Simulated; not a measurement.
# Data sheet: Ce (DFT)

Ce:
```xyz
1
Lattice="2.7628 1.5983 0.0000 -2.7628 1.5983 0.0000 -1.8462 0.0000 2.6101" Properties=species:S:1:pos:R:3 pbc="T T T"
Ce    -0.9231     0.0000     1.3050
```

Space group I4/mmm (No. 139), nearly fcc (Cu type); conventional cell a = 3.1968 Å, b = 3.1968 Å, c = 4.5112 Å, α = 90.00°, β = 90.00°, γ = 90.00°.

Method: LDA (plane waves, PAW). The cell and atoms are relaxed at this level. Other levels are named where they apply.

**Cell and energy**

```json
{
 "volume_per_atom": "23.05 Å³",
 "density": "10.09 g/cm³"
}
```

**Electronic structure**

```json
{
  "electronic_character": "metallic (no gap)",
  "Density of states at the Fermi level": "1.8 states/eV per atom (mean over ±0.08 eV)"
}
```

The cell lies within 0.08 Å of space group Fm-3m (fcc (Cu type)), so the lower symmetry may be a remainder of the relaxation. The cell keeps a stress of up to 0.2 GPa. The cell was relaxed with LDA under the symmetry of its start. The run is not spin-polarised. The 4f shell is in the valence. No Hubbard U is applied. Point labels and valley counts follow the cell and symmetry of the run, lower than the named group. Axis ratios of metals converge slowly with the k-mesh, so a and c are less sure than the volume. Spin–orbit coupling is left out wherever it is not named.

Potentials: the later of the program's two PAW sets.
